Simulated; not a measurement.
MnPt3: how the k-point mesh moves the results

All numbers below come from an electronic-structure code, DFT r2SCAN, scalar-relativistic, plane waves, PAW.

```yaml
crystal:
  lattice:
    - [3.89700, 0.00000, 0.00000]
    - [0.00000, 3.89700, 0.00000]
    - [0.00000, 0.00000, 3.89700]
  atoms:
    - { symbol: Mn, position: [0.00000, 0.00000, 0.00000] }
    - { symbol: Pt, position: [0.00000, 0.50000, 0.50000] }
    - { symbol: Pt, position: [0.50000, 0.00000, 0.50000] }
    - { symbol: Pt, position: [0.50000, 0.50000, 0.00000] }
```

```json
{
 "plane-wave cutoff": "500 eV",
 "occupation rule": "Gaussian smearing, 0.1 eV",
 "list of starting moments (μB, in atom order)": "4.44 0.21 0.21 0.21",
 "check for lower electronic states after the SCF": "asked for but not made"
}
```

The atoms stay fixed while the k-point mesh is varied. ΔE is the energy extrapolated to zero smearing, less that of the reference run (16×16×16). The cell isn't necessarily relaxed at this level. The meshes are Γ-centred. Spin–orbit coupling is left out. Pressure is positive in compression.

Times are rough; the reference took 4.5 min on 1 thread of Arm Neoverse V2 (shared host), peak memory 1 GiB.

Q: Tried: 1×1×1, 2×2×2, 4×4×4, 6×6×6, 8×8×8, 10×10×10, 12×12×12, 14×14×14, 16×16×16. From which k-point mesh on does the energy per atom stay within 100, 10 and 1 meV of the reference?

A: 2×2×2 for 100 meV, 4×4×4 for 10 meV, none but the reference for 1 meV. The reference itself isn't shown to be converged.

```
    mesh  ΔE (meV/atom) P (GPa) cell moment (μB) irreducible points wall time (s)
   1×1×1           3281    62.99             11.00                   1            5.7
   2×2×2           33.0    -0.19              4.53                   4            9.1
   4×4×4          -2.15     3.07              5.01                  10             17
   6×6×6           7.53     2.44              4.73                  20             32
   8×8×8          -0.81     1.87              4.42                  35             58
10×10×10           0.43     2.23              4.64                  56             82
12×12×12           0.21     2.13              4.55                  84            120
14×14×14          -1.21     2.14              4.56                 120            180
16×16×16           0.00     2.19              4.59                 165            270
```

The check for lower electronic states wasn't made in the runs 1×1×1, 2×2×2, 4×4×4, 6×6×6, 8×8×8, 10×10×10, 12×12×12, 14×14×14, 16×16×16. Moments started parallel; other magnetic orders weren't tried and can lie lower.